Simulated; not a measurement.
The relaxed structure here is a generated cell of P: the first start was made by placing the elements on the sites of a structure type, and the end was not matched to a known phase here, so it may be hypothetical. Known forms of P include space group No. 64.

One stationary structure of P. The numbers are results of PBEsol (plane waves to 420 eV, PAW, scalar-relativistic), not measurements.

```
CELL_PARAMETERS angstrom
      2.69218     1.55433     9.74081
     -2.69218     1.55433     9.74081
      0.00000    -3.10867     9.74081
ATOMIC_POSITIONS crystal
  P  0.00994 0.59220 0.00994
  P  0.00994 0.00994 0.59220
  P  0.59220 0.00994 0.00994
  P  0.99006 0.40780 0.99006
  P  0.99006 0.99006 0.40780
  P  0.40780 0.99006 0.99006
  P  0.20593 0.66522 0.20593
  P  0.20593 0.20593 0.66522
  P  0.66522 0.20593 0.20593
  P  0.79407 0.33478 0.79407
  P  0.79407 0.79407 0.33478
  P  0.33478 0.79407 0.79407
```

**Question.** Find the space group and the Wyckoff positions (tolerance 0.01 Å).

**Answer.** Space group R-3m, hexagonal axes (No. 166); a = b = 5.384 Å, c = 29.222 Å, α = β = 90.00°, γ = 120.00°

| atom | site | symmetry | x | y | z |
|---|---|---|---|---|---|
| P | 18h | .m | 0.2785 | 0.1392 | 0.1293 |
| P | 18h | .m | 0.1802 | 0.3605 | 0.0257 |

**Question.** Give the shortest distances between elements (the closest pairs, up to four, under 3.6 Å).

**Answer.** P–P 2.24 Å.

The volume per atom is 20.38 Å³, the band gap is zero (metallic) and the density of states at the Fermi level comes out as about 0.15 states/eV/atom (0.05 eV Fermi–Dirac broadening, 8×8×8 k-mesh).

No spin polarisation in the result.

The run could not lose the symmetry of its start, so the end can be a saddle point.
